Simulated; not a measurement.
Theory: DFT PBE, scalar-relativistic, plane waves, PAW. Cutoff 420 eV, Γ-centred meshes of about 0.25 Å⁻¹ or finer for metals and 0.3 Å⁻¹ for insulators (2π included), Gaussian smearing. No spin polarisation.

A search for Ti₆Ge relaxed 26 candidates briefly (structure types from databases with the species swapped and random cells on Wyckoff sites, of up to 7 atoms) and refined the best few, then tested the leader with random kicks and phonons.

Energies over the elements count from the elements' standard structures at the same level, with no fitted energy shifts.

**Question.** Which structure came out lowest?

**Answer.** Space group C2 (No. 5), monoclinic, a = 9.381 Å, b = 5.011 Å, c = 5.089 Å, β = 97.5°. Ti on its first site is surrounded by 7 Ti at 2.62–2.86 Å, 2 Ge at 2.85–2.86 Å, 1 Ti at 3.08 Å, 1 Ti at 3.28 Å and 3 Ti at 3.49–3.69 Å; Ti on its second site has 8 Ti at 2.63–2.97 Å and 2 Ge at 2.67–2.74 Å; around Ti on its third site lie 9 Ti at 2.65–3.10 Å, 2 Ge at 2.89–2.97 Å, 1 Ti at 3.28 Å, 1 Ti at 3.49 Å and 1 Ti at 3.66 Å; Ge has 12 Ti at 2.67–2.97 Å. It came from a random cell (P-62m), after a further fall when its atoms were moved at random. Its energy over the elements is −0.20 eV/atom, and it has no gap on the mesh. Its phonons show no imaginary mode on the q points computed. With its atoms moved at random it came back.

```cif
data_structure
_symmetry_space_group_name_H-M 'C2'
_symmetry_Int_Tables_number 5
_cell_length_a 9.3806
_cell_length_b 5.0114
_cell_length_c 5.0888
_cell_angle_alpha 90.000
_cell_angle_beta 97.478
_cell_angle_gamma 90.000
_cell_volume 237.19
loop_
_atom_site_label
_atom_site_type_symbol
_atom_site_symmetry_multiplicity
_atom_site_Wyckoff_symbol
_atom_site_fract_x
_atom_site_fract_y
_atom_site_fract_z
_atom_site_occupancy
Ti1 Ti 4 c 0.04622 0.57932 0.26740 1
Ti2 Ti 4 c 0.26701 0.27311 0.07669 1
Ti3 Ti 4 c 0.15544 0.10767 0.52725 1
Ge1 Ge 2 a 0.00000 0.08057 0.00000 1
```

It is the lowest that this search found, not a proven ground state; larger cells weren't tried, and a mixture of other phases may lie lower. The runs of the search kept here took about 350 CPU minutes on Intel(R) Xeon(R) Processor @ 2.70GHz, a shared host. Some structure types and database cells were kept out of the candidates from the start, so a known form may be missing.
